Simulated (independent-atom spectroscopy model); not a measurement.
## Ion backscattering of LiAg₂F₆

Material: LiAg₂F₆, density 4.657 g/cm³ (from a DFT-relaxed cell). Calculated for a thin film: kinematic factor at the mean atomic weight, Rutherford cross section in the laboratory frame with L'Ecuyer screening, area = atoms × cross section. Energy loss, isotope splitting and nuclear resonances are left out, resolution is ideal, and atoms about as light as the ion give no peak.

Input settings:

```yaml
task: "rbs"
elements: ["Li", "Ag", "F"]
counts: [1, 2, 6]
density: 4.657   # g/cm^3
ion: "He"
ion_energy: 1.0   # MeV
scattering_angle: 170   # deg
```

Conditions: 1 MeV ⁴He ions, scattering angle 170°.

| energy (keV) | assignment | relative intensity | kinematic factor | cross section (b/sr) |
| --- | --- | --- | --- | --- |
| 73 | Li | 0.093 | 0.0733 | 0.0213 |
| 428 | F | 10.2 | 0.4278 | 0.389 |
| 863 | Ag | 100.0 | 0.8630 | 11.4 |

Task: How do the shares of the listed intensity compare with the atomic fractions?

Result: Ag: 90.6 % of the intensity, 22.2 % of the atoms; F: 9.3 % of the intensity, 66.7 % of the atoms; Li: 0.1 % of the intensity, 11.1 % of the atoms. The Rutherford cross section grows roughly as Z².
